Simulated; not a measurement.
A starting guess for GaN in the zincblende phase (metastable; the stable form is wurtzite):

```
CELL_PARAMETERS angstrom
      0.00000     2.26182     2.26182
      2.26182     0.00000     2.26182
      2.26182     2.26182     0.00000
ATOMIC_POSITIONS crystal
  N  0.75000 0.75000 0.75000
  Ga 0.00000 0.00000 0.00000
```

**Question.** What pressure does DFT-r²SCAN with PAW potentials find here?

**Answer.** -3.2 GPa.

**Question.** Cell and atoms are relaxed under the start's symmetry. What changes?

**Answer.** The volume shrinks by 1.7 % and the energy changes by -2 meV/atom; space group F-43m. Structure at the end of this first relaxation, on a 9×9×9 k-mesh:
```
CELL_PARAMETERS angstrom
      0.00000     2.24882     2.24882
      2.24882     0.00000     2.24882
      2.24882     2.24882     0.00000
ATOMIC_POSITIONS crystal
  N  0.75000 0.75000 0.75000
  Ga 0.00000 0.00000 0.00000
```

The cell was relaxed with r²SCAN under the symmetry of its start.

Potentials: the later of the program's two PAW sets.
